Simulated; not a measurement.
Relaxed-ion elastic tensor of Be2C (fluorite or antifluorite type, Fm-3m) in GPa (Voigt order), DFT-r²SCAN with PAW potentials; density 2.47 g/cm³, 6.72 Å³ per atom.

```csv
,1,2,3,4,5,6
1,606,7.4,7.4,0.0,0.0,0.0
2,7.4,606,7.4,0.0,0.0,0.0
3,7.4,7.4,606,0.0,0.0,0.0
4,0.0,0.0,0.0,211,0.0,0.0
5,0.0,0.0,0.0,0.0,211,0.0
6,0.0,0.0,0.0,0.0,0.0,211
```

Is the crystal mechanically stable?

Yes: the smallest eigenvalue of C is 211 GPa.

Work out the Voigt, Reuss and Hill averages.

K_V = 207, K_R = 207, K_H = 207; G_V = 246, G_R = 239, G_H = 243 GPa.

Give Young's modulus, Poisson's ratio, Pugh's ratio and the universal anisotropy index.

E = 9KG/(3K + G) = 523 GPa; ν = 0.08; K/G = 0.85 (brittle by the Pugh limit of 1.75); A_U = 5G_V/G_R + K_V/K_R − 6 = 0.15.

Estimate the sound speeds and the Debye temperature.

v_l = √((K + 4G/3)/ρ) = 14600 m/s, v_t = √(G/ρ) = 9910 m/s, mean 10800 m/s; Θ = (h/k)(3n/4πV)^(1/3) v_m = 1710 K.

Give the Zener ratio and Young's modulus along [100], [110] and [111].

A = 2C44/(C11 − C12) = 0.70; 1/E = S11 − 2(S11 − S12 − S44/2)Γ with Γ = 0, 1/4, 1/3 gives 606, 500, 472 GPa.

Solve the Christoffel equation for the three sound speeds along [100], [110], [111].

Eigenvalues of C_ijkl n_j n_l equal ρv². In km/s, slowest first: [100] 9.24, 9.24, 15.65; [110] 9.24, 11.00, 14.47; [111] 10.45, 10.45, 14.05.

The r²SCAN relaxation kept the symmetry of its start; phonons on a q-mesh show no instability.

Potentials: the later of the program's two PAW sets.
